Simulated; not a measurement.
Cu3Au (Cu3Au type)

```
Cu3Au
1.0
    3.73478     0.00000     0.00000
    0.00000     3.73478     0.00000
    0.00000     0.00000     3.73478
Cu Au
3 1
Direct
  0.00000   0.50000   0.50000
  0.50000   0.00000   0.50000
  0.50000   0.50000   0.00000
  0.00000   0.00000   0.00000
```

This relaxed cell (volume V₀) is scaled evenly in all directions, its shape held. Symmetry pins the atoms to their sites.

Computed with r2SCAN (plane waves to 500 eV, PAW, scalar-relativistic). k mesh 13×13×13 (Γ-centred), Fermi-Dirac smearing 0.05 eV. Stress and pressure are positive under compression. Cu3Au is run without spin polarisation. Cu3Au was relaxed with its symmetry unable to fall. Spin-orbit coupling is left out, though Au is heavy.

At one point of the scan the stress tensor (GPa) is:

```
   -4.8      0.0      0.0
    0.0     -4.8      0.0
    0.0      0.0     -4.8
```

Problem. Which point is it?
A) V/V₀ = 1.100
B) V/V₀ = 1.033
C) V/V₀ = 1.067
D) V/V₀ = 1.083

Solution. B, V/V₀ = 1.033

(Under strain, the slope of the energy per volume gives the stress and its curvature an elastic modulus.)
